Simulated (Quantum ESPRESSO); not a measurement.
Simulation results for Al₃GaSiP₃ (made-up cell)

Calculation on a made-up crystal cell, not a measurement: periodic Kohn-Sham density functional theory in plane waves with PseudoDojo standard norm-conserving scalar-relativistic pseudopotentials, each functional with its own files (v0.5 for PBE, v0.4.1 for LDA and PBEsol), no spin polarisation, no spin-orbit coupling, atoms not relaxed, stress positive in tension, energies less a fixed whole-eV offset for each atom's element; levels are Kohn-Sham levels at fractions of this cell's reciprocal vectors, counted from the reference band (half the neutral cell's valence electrons, rounded up) at Gamma; error bars cover cutoff and k-mesh only, not smearing or the files; added strain carries the atoms with the cell, and shear is the tensor component; each bar is the largest change over components, and at least 0.002 eV, 0.002 eV per angstrom or 0.02 GPa; energies are for the whole cell, and the offsets were chosen from early runs and are not element reference energies. Program: Quantum ESPRESSO 7.5.

### Al₃GaSiP₃ (made-up cell)

```
Al3GaSiP3
1.0
      5.3684    -0.0524     0.0211
     -0.0524     5.3737    -0.0430
      0.0211    -0.0430     5.2932
Al Ga Al Si P
1 1 2 1 3
Direct
  -0.00416 -0.00182 -0.01284
  0.00055 0.50194 0.51020
  0.50014 0.01264 0.48906
  0.50106 0.51230 -0.00772
  0.25005 0.24086 0.24903
  0.25761 0.74595 0.74649
  0.74317 0.24937 0.75146
  0.75296 0.76066 0.24466
```

* lattice type: zincblende/diamond
* functional: pbe
* cutoff: 1088 eV
* fermi dirac smearing: 0.1 eV
* scf tolerance: 1e-07 eV
* electrons removed: 0
* k mesh: 6 x 6 x 6, shifted by half a step
* fermi level: ?
* pressure: ?

Atoms:
```
atoms element  atom site  atom energy offset (eV)
           Al          1                      -64
           Ga          2                    -2080
           Al          3                      -64
           Al          4                      -64
           Si          5                     -115
            P          6                     -189
            P          7                     -189
            P          8                     -189
```

Questions
1. Al₃GaSiP₃ (made-up cell): fermi level?
2. Al₃GaSiP₃ (made-up cell): pressure?

## Answers
1. -0.5794 eV
2. 11.89 GPa

Further results for Al₃GaSiP₃ (made-up cell):

- free energy less offsets: 1.95 eV
- smearing term minus ts: -0.1111 eV
- scf iterations: 10
- stress xx: -11.92 GPa
- stress yy: -11.46 GPa
- stress zz: -12.29 GPa
- stress yz: -0.5276 GPa
- stress xz: -2.283 GPa
- stress xy: -0.8001 GPa
- reference band: 21
- error bar energy: 0.002335 eV
- error bar stress: 0.02158 GPa
- error bar force: 0.007171 eV/Å
- error bar next band up: 0.002 eV
- error bar fermi level: 0.005234 eV
- error bars from: tighter rerun of a related cell

Forces:
```
site  x (eV/Å)  y (eV/Å)  z (eV/Å)
   1    0.0191   -0.0182   -0.4712
   2   -0.4381  -0.03622   -0.9642
   3    0.3286    -1.043    0.5469
   4   0.05254   -0.2994    0.4656
   5   -0.5111     1.145   -0.3664
   6   0.02891    0.8445   -0.1167
   7    0.3439     0.104    0.1731
   8    0.1761   -0.6969    0.7329
```

Levels:
```
level k point  next band up (eV)
        Gamma             0.6464
(1/2,1/2,1/2)              1.366
   (0.15,0,0)             0.8878
   (0,0.15,0)              0.897
   (0,0,0.15)             0.8241
```
